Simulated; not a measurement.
hypothetical WGe (rock salt)

```
WGe
1.0
    0.00000     2.56082     2.56082
    2.56082     0.00000     2.56082
    2.56082     2.56082     0.00000
Ge W
1 1
Direct
  0.00000   0.00000   0.00000
  0.50000   0.50000   0.50000
```

A phonon eigenvector at Γ is frozen into this cell: atom i moves by Q times the vector below, so Q is the largest atomic displacement, in Å. The cell is held. It is one choice among 3 degenerate patterns.

| atom | x | y | z |
|---|---|---|---|
| Ge1 | 0.000 | 0.000 | 1.000 |
| W2 | 0.000 | 0.000 | -0.395 |

Calculation: r2SCAN (plane waves to 500 eV, PAW, scalar-relativistic). k mesh 16×16×16 (Γ-centred), Fermi-Dirac smearing 0.05 eV. The energy includes the smearing's −TS. With partly filled bands, energies and forces of such displacements shift with the k mesh and the smearing. Spin-orbit coupling is left out, though W is heavy. WGe is run without spin polarisation. WGe was placed on the rocksalt prototype; in this space group it isn't among the measured cells at hand, so it is a hypothetical phase, unless it forms under other conditions. WGe was relaxed with its symmetry unable to fall. ΔE is measured from the undisplaced structure. The last digit holds for this mesh only.

```
Q (Å)    ΔE (meV/cell)
-------  -------------
-0.1000       withheld
-0.0833           66.2
-0.0667           41.9
-0.0500           23.4
-0.0333           10.3
-0.0167            2.6
0.0000             0.0
0.0167             2.6
0.0333            10.3
0.0500            23.4
0.0667            41.9
0.0833            66.2
0.1000        withheld
```

**Question.** Fit an even polynomial form (powers 2, 4) to the given rows and predict ΔE at Q = 0.1000.

**Answer.** Least squares on the 11 given rows: ΔE = (9234)·Q² + (43890)·Q⁴, in meV/cell with Q in Å; root-mean-square residual 0.03 meV/cell. At 0.1000 the fit gives 96.7 meV/cell; the calculation gives 96.6 meV/cell, so the extrapolation is off by 0.1 (+0.1 %). The quadratic term alone would give 92.3 meV/cell.

(For displaced atoms, the force is minus the slope of the energy, and its curvature is a force constant, which sets phonon frequencies.)
